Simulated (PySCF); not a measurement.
# Data sheet of C2H7BrGe (SMILES [CH3][GeH]([CH3])[Br])

```json
[
 {"quantity": "dipole moment", "value": "2.69 D", "level": "PBE/def2-TZVP, PySCF", "conditions": "[1]"},
 {"quantity": "dipole moment", "value": "2.83 D", "level": "ωB97X/def2-TZVP, PySCF", "conditions": "[1]"},
 {"quantity": "highest occupied level", "value": "-6.61 eV", "level": "PBE/def2-TZVP, PySCF", "conditions": "[1]"},
 {"quantity": "highest occupied level", "value": "-10.22 eV", "level": "ωB97X/def2-TZVP, PySCF", "conditions": "[1]"},
 {"quantity": "mean static polarisability", "value": "78.2 bohr³", "level": "PBE/def2-TZVP, PySCF", "conditions": "[1]"},
 {"quantity": "mean static polarisability", "value": "74.9 bohr³", "level": "ωB97X/def2-TZVP, PySCF", "conditions": "[1]"},
 {"quantity": "orbital gap", "value": "5.66 eV", "level": "PBE/def2-TZVP, PySCF", "conditions": "[1]"},
 {"quantity": "orbital gap", "value": "12.25 eV", "level": "ωB97X/def2-TZVP, PySCF", "conditions": "[1]"}
]
```

[1] gas phase, geometry PBE-D3(BJ)/def2-SVP.

Each value carries the errors of the level beside it; levels differ from row to row.
